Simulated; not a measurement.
A starting guess for Ge2Rh:

```
CELL_PARAMETERS angstrom
     -1.60022     1.60022     3.91661
      1.60022    -1.60022     3.91661
      1.60022     1.60022    -3.91661
ATOMIC_POSITIONS crystal
  Rh 0.00000 0.00000 0.00000
  Ge 0.33530 0.33530 0.00000
  Ge 0.66470 0.66470 0.00000
```

**Question.** What pressure and largest force component does the unnamed program at the PBE level (PAW) find here?

**Answer.** 33.2 GPa and 0.16 eV/Å.

**Question.** Cell and atoms are relaxed under the start's symmetry. What changes?

**Answer.** The volume grows by 19.1 % and the energy changes by -226 meV/atom; space group I4/mmm. Structure at the end of this relaxation, on a 10×10×10 k-mesh:
```
CELL_PARAMETERS angstrom
     -1.70233     1.70233     4.12181
      1.70233    -1.70233     4.12181
      1.70233     1.70233    -4.12181
ATOMIC_POSITIONS crystal
  Rh 0.00000 0.00000 0.00000
  Ge 0.33909 0.33909 0.00000
  Ge 0.66091 0.66091 0.00000
```

The cell is a constructed one: a structure type filled with these elements; neither database checked (COD, Materials Project) lists it. Its standing as an ambient phase is unchecked. Symmetry was held in the PBE relaxation; its stability against distortions is not shown here. The run is not spin-polarised.

Potentials: the later of the program's two PAW sets.
